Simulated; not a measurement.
Unnamed-code input:

Unnamed-code input:
```yaml
crystal:
  lattice:
    - [-2.3892631053, 3.8676114878, 4.6202594649]
    - [2.3892631053, -3.8676114878, 4.6202594649]
    - [2.3892631053, 3.8676114878, -4.6202594649]
  atoms:
    - { symbol: La, position: [0.6896683392, 0.4396683392, 0.25] }
    - { symbol: La, position: [0.3103316608, 0.5603316608, 0.75] }
    - { symbol: In, position: [0.7128679802, 0.1600749347, 0.5527930456] }
    - { symbol: In, position: [0.2871320198, 0.8399250653, 0.4472069544] }
    - { symbol: In, position: [0.1072818891, 0.1600749347, 0.9472069544] }
    - { symbol: In, position: [0.8927181109, 0.8399250653, 0.0527930456] }
kpoints:
  mp_grid: { grid: [10, 10, 10] }
  band_path:
    path:
      - [[0.0, 0.0, 0.0], [0.5, 0.5, -0.5], [0.316855206, 0.683144794, -0.316855206]]  # Γ-X-F_2
      - [[-0.316855206, 0.316855206, 0.316855206], [0.0, 0.0, 0.0], [0.425183404, -0.425183404, 0.425183404]]  # Σ_0-Γ-Y_0
      - [[0.574816596, 0.425183404, -0.425183404], [0.5, 0.5, -0.5]]  # U_0-X
      - [[0.0, 0.0, 0.0], [0.0, 0.5, 0.0], [0.25, 0.25, 0.25], [0.5, 0.0, 0.0], [0.0, 0.0, 0.0], [0.0, 0.0, 0.5], [0.25, 0.25, 0.25]]  # Γ-R-W-S-Γ-T-W
    npoints: 10
hamiltonian:
  xc: r2scan
  pseudopotentials: { kind: paw }
scf:
  n_extra_bands: 12
  convergence: { dr2_threshold: 0.0000000001 }
  occupations: { method: gaussian, width: 0.1 }
checkpoint: { write: metal.run }
output:
  forces: true
  stress: true
  eigenvalues: true
  cutoff_correction: 700 eV
  dos:
    e_range: [-15.0, 12.0]
    de: 0.05
    nscf_kmesh: { grid: [15, 15, 15] }
    projected: { site_lists: { cell: [In, La] } }
```

Output (shortened):

```
La: projections on atomic orbitals take those of the free atom [Kr 4d10] 4f0 5s2 5p6 5d1 6s2, of charge +0.00 (hamiltonian.pseudopotentials.projection_atoms) …
Pseudopotentials: kind: paw
Pseudopotential: La, paw, valence charge 11
Pseudopotential: In, paw, valence charge 13
Functional definition: r2SCAN
Crystal: 6 atoms, lattice volume = 170.778 Å³
Basis set: ecut = 500 eV, 4323 PW (Γ), exchange–correlation on 192×192×192 points (64 copies of the dense FFT grid, shifted against one another)
Bands: 49, of which v1, the nominal top of the filled ones, is band 37 counted from 1 (36 counted from 0)
Symmetry: 8 space group operations
Space group: Imma (ITA 74), of the structure as read, at distance tolerance 5.5e-5 Å
k-points: 171 of 1000
PAW frozen core: La, regenerated for the run's functional
PAW frozen core: In, regenerated for the run's functional
Initial wavefunctions: pseudopotential atomic-orbital guess
Eigensolver: davidson
Functional: x = r2scan, c = r2scan; τ floored in thin density (d = 2e-4 eV/Å³)
SCF iter   1: F=—  HF=-34980.542578 eV  |F-HF|=—  |Δ(HF+E_count)|=         —  Δρ=8.16e-3  dr2=1.89e-1  dr2_τ=2.60e-2  ethr=1.77e-3  ⟨swp⟩=5.8  Hψ=36093  notcnv=0
all-band conjugate gradients solve this SCF's bands
preconditioner: auto → Kerker (q_TF=auto, 2.373 Å⁻¹)
SCF iter   2: F=—  HF=-34980.650771 eV  |F-HF|=—  |Δ(HF+E_count)|=   1.08e-1  Δρ=4.31e-3  dr2=7.81e-2  dr2_τ=8.08e-4  ethr=2.55e-4  ⟨swp⟩=3.1  Hψ=17647  notcnv=0  defer=1097
SCF iter   3: F=—  HF=-34980.636906 eV  |F-HF|=—  |Δ(HF+E_count)|=   1.39e-2  Δρ=7.88e-4  dr2=2.55e-3  dr2_τ=1.73e-4  ethr=1.05e-4  ⟨swp⟩=3.7  Hψ=15278  notcnv=0  defer=1097
SCF iter   4: F=—  HF=-34980.637587 eV  |F-HF|=—  |Δ(HF+E_count)|=   6.81e-4  Δρ=3.30e-4  dr2=5.03e-4  dr2_τ=6.48e-6  ethr=3.45e-6  ⟨swp⟩=2.0  Hψ=14593  notcnv=0  defer=1098
SCF iter   5: F=—  HF=-34980.637650 eV  |F-HF|=—  |Δ(HF+E_count)|=   6.26e-5  Δρ=9.76e-5  dr2=4.16e-5  dr2_τ=2.22e-7  ethr=6.80e-7  ⟨swp⟩=2.0  Hψ=13236  notcnv=0  defer=1098
SCF iter   6: F=—  HF=-34980.637668 eV  |F-HF|=—  |Δ(HF+E_count)|=   1.88e-5  Δρ=3.43e-5  dr2=6.64e-6  dr2_τ=2.50e-8  ethr=5.62e-8  ⟨swp⟩=2.0  Hψ=13372  notcnv=0  defer=1098
SCF iter   7: F=—  HF=-34980.637625 eV  |F-HF|=—  |Δ(HF+E_count)|=   4.31e-5  Δρ=1.26e-5  dr2=8.16e-7  dr2_τ=5.00e-9  ethr=8.97e-9  ⟨swp⟩=2.0  Hψ=11329  notcnv=0  defer=1098
SCF iter   8: F=—  HF=-34980.637625 eV  |F-HF|=—  |Δ(HF+E_count)|=   1.85e-7  Δρ=3.15e-6  dr2=3.05e-8  dr2_τ=3.64e-10  ethr=1.10e-9  ⟨swp⟩=2.0  Hψ=13626  notcnv=0  defer=1098
SCF iter  11: F=-34980.637625 eV  HF=-34980.637625 eV  |F-HF|=4.37e-11  |Δ(HF+E_count)|=  1.31e-10  Δρ=1.07e-7  dr2=2.20e-11  dr2_τ=1.95e-12  ethr=1.00e-12  ⟨swp⟩=14.3  Hψ=44856  notcnv=0
SCF 1 converged in 11 iterations: F = -34980.637625 eV  dr2 = 2.20e-11
NSCF: frozen V_eff on 114 k-points
NSCF: frozen V_eff on 512 k-points
WARN: pass on a band path, mesh or list of k-points …
SCF converged after 11 iterations
Free energy (F): -34980.637625 eV
Harris-Foulkes:  -34980.637625 eV  (|F-HF|=4.37e-11)
Internal energy: -34980.613415 eV  (E = F + TS)
E sigma→0 (E₀):  -34980.625520 eV
Entropy (-TS):   -0.024211 eV (-4.035 meV/atom)
Estimated correction to a cutoff of 700 eV: -0.004387 eV
Fermi energy:    11.129129 eV
--- Per-component energies (eV) ---
  E_band       = -178.039565
  E_kinetic    = 1355.129391
  E_local      = -5262.254699  (includes V_loc(G=0)·N_el)
  E_nonlocal   = 1651.863924
  E_hartree    = 2075.401943
  E_xc         = -1070.384601
  E_vxc        = -751.670996  (∫ρ·V_xc dr)
  E_paw        = -27606.987643  (= ΣΔE_a)
  E_vpaw       = -1368.717572  (= ΣTr[D̂ρ^β])
  E_aug_tail   = 0.000030  (compensation charges beyond the density's cutoff)
  E_vtau       = 46.806341  (kinetic-family band-sum trace: ∫τ·v_τ [+ j·A + Jᵃ·Aᵃ] dr)
  E_ewald      = -6127.380969
  E_core_change = 3.999208  (= ΣΔE_core)
  E_smearing   = -0.024211  (= −TS)
  E_closure    =  0.000000  (closes the sum)
  Σ components = -34980.637625   (vs F -34980.637625, Δ=0.00e0)
  [band-id]    e_kinetic+e_local+e_nonlocal+2·e_hartree+e_vxc+e_vpaw+e_augmentation_tail+e_vtau = -178.039694   (vs E_band -178.039565, Δ=-1.29e-4)
--- Forces (eV/Å), atoms counted from 1 ---
  atom   1  La     0.00000000     0.00000000    -0.00006339
  atom   2  La     0.00000000     0.00000000     0.00006339
  atom   3  In     0.00000000     0.00002843     0.00010443
  atom   4  In     0.00000000    -0.00002843    -0.00010443
  atom   5  In     0.00000000    -0.00002843     0.00010443
  atom   6  In     0.00000000     0.00002843    -0.00010443
  max |Σ_I F_I| component: 7.37e-18 eV/Å
--- Stress (GPa, compression-positive) ---
        0.001399       0.000000       0.000000
        0.000000       0.000914       0.000000
        0.000000       0.000000       0.000824
  P = ⅓ Tr σ = 0.0010 GPa (0.010 kbar)
  The stress holds the Pulay correction. Without it, at fixed plane waves, as pw.x and ABINIT print it: P = -0.0169 GPa
  The stress includes an estimate of the error left by incomplete SCF convergence (largest component 0.0000 GPa).
--- Band table (eV; the first three rows and the last of 171) ---
  k-point 0: bands = ["-23.0774", "-23.0308", "-6.5870", "-6.4303", "-6.3388", "-6.3120", "-6.2881", "-6.2056", "-4.1388", "-4.0821", "-4.0445", "-4.0361", "-3.9053", "-3.9009", "-3.8977", "-3.8368", "-3.8068", "-3.7942", "-3.7527", "-3.7499", "-3.7240", "-3.6978", "-3.6139", "-3.5878", "-3.5791", "-3.4811", "-3.4728", "-3.4600", "2.2853", "5.1648", "7.0961", "8.4168", "8.6743", "9.5117", "9.5919", "9.8006", "10.0085", "11.2469", "12.3757", "12.5100", "12.7398", "12.8143", "12.9864", "13.0637", "13.0663", "13.1114", "13.1152", "13.1219", "13.1301"]
  k-point 1: bands = ["-23.0759", "-23.0317", "-6.5794", "-6.4349", "-6.3498", "-6.3183", "-6.2836", "-6.2138", "-4.1379", "-4.0807", "-4.0483", "-4.0240", "-3.9388", "-3.9115", "-3.8648", "-3.8438", "-3.8008", "-3.7765", "-3.7664", "-3.7456", "-3.7403", "-3.6874", "-3.6133", "-3.5843", "-3.5751", "-3.5009", "-3.4625", "-3.4546", "2.4014", "5.1946", "6.7960", "8.1577", "8.8184", "9.4220", "9.7712", "9.8808", "10.2343", "11.2494", "12.4049", "12.4204", "12.7243", "12.7916", "12.9771", "13.0318", "13.0430", "13.1081", "13.1194", "13.1292", "13.1666"]
  k-point 2: bands = ["-23.0716", "-23.0341", "-6.5573", "-6.4469", "-6.3748", "-6.3343", "-6.2774", "-6.2354", "-4.1341", "-4.0776", "-4.0553", "-3.9966", "-3.9630", "-3.9260", "-3.8723", "-3.8359", "-3.8073", "-3.7917", "-3.7536", "-3.7434", "-3.7187", "-3.6772", "-3.6089", "-3.5870", "-3.5710", "-3.5179", "-3.4684", "-3.4398", "2.7336", "5.3029", "6.2111", "7.6310", "9.1246", "9.4847", "9.6397", "10.0182", "10.5897", "11.2436", "12.0384", "12.5452", "12.8031", "12.8062", "12.9484", "13.0069", "13.0264", "13.1104", "13.1121", "13.1371", "13.1876"]
  k-point 170: bands = ["-23.0614", "-23.0462", "-6.6332", "-6.4835", "-6.3663", "-6.2676", "-6.2575", "-6.1895", "-4.1423", "-4.0955", "-4.0785", "-4.0261", "-3.9637", "-3.8968", "-3.8407", "-3.8333", "-3.8148", "-3.8136", "-3.8062", "-3.7099", "-3.6562", "-3.6510", "-3.6482", "-3.6242", "-3.5467", "-3.5403", "-3.4872", "-3.4344", "3.6732", "4.6927", "4.9996", "7.7211", "9.9375", "10.4673", "10.7085", "11.0012", "11.3137", "11.4939", "11.5324", "12.2629", "12.3654", "12.4534", "12.4840", "12.6723", "12.8428", "12.9107", "13.0602", "13.2146", "13.2329"]
  band table: 49 of 49 bands, residual norms ≤ 1.0e-3 eV
```

Cost: very roughly 8 core-minutes on shared cores.

The first step of the workflow began from a Materials Project structure, measured or hypothetical; the Crystallography Open Database copy checked does not list it. Whether it is the stable phase at ambient conditions was not checked. Symmetry was held in the r²SCAN relaxation; whether a distortion lowers the energy is not shown. Axis ratios of metals converge slowly with the k-mesh, so a and c are less sure than the volume. Spin–orbit coupling is left out wherever it is not named.

Potentials: the later of the program's two PAW sets.

The unnamed code is a plane-wave DFT program.
